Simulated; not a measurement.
BN:
```cif
data_BN
_chemical_formula_sum 'B1 N1'
_space_group_name_H-M_alt 'P 1'
_space_group_IT_number 1
_cell_length_a 3.53196
_cell_length_b 3.53196
_cell_length_c 3.53196
_cell_angle_alpha 41.256
_cell_angle_beta 41.256
_cell_angle_gamma 41.256
loop_
_space_group_symop_operation_xyz
  'x, y, z'
loop_
_atom_site_label
_atom_site_type_symbol
_atom_site_fract_x
_atom_site_fract_y
_atom_site_fract_z
_atom_site_occupancy
B1 B 0.99974 0.99974 0.99974 1
N1 N 0.33270 0.33270 0.33270 1
```

Relaxed with LDA.

Question: Decompose the optical modes at the zone centre into irreducible representations, and say which are infrared and Raman allowed.

Answer: Point group 3m: Γ_opt = A1 + E. Infrared: A1, E. Raman: A1, E.

Question: Assign frequencies (DFPT, LDA in a plane-wave PAW code; without the LO–TO term).

Answer: A1 758, E 1387 cm⁻¹.

Space group R3m. The first step of the workflow began from a Materials Project structure, measured or hypothetical; the Crystallography Open Database copy checked does not list it. It is not the phase usual at ambient conditions (space group No. 186, 194, 216). The LDA relaxation kept the symmetry of its start; phonons on a q-mesh show no instability. A crystal of weakly bound layers computed without a dispersion correction: the cell and the soft elastic constants depend strongly on that.

Potentials: the later of the program's two PAW sets.
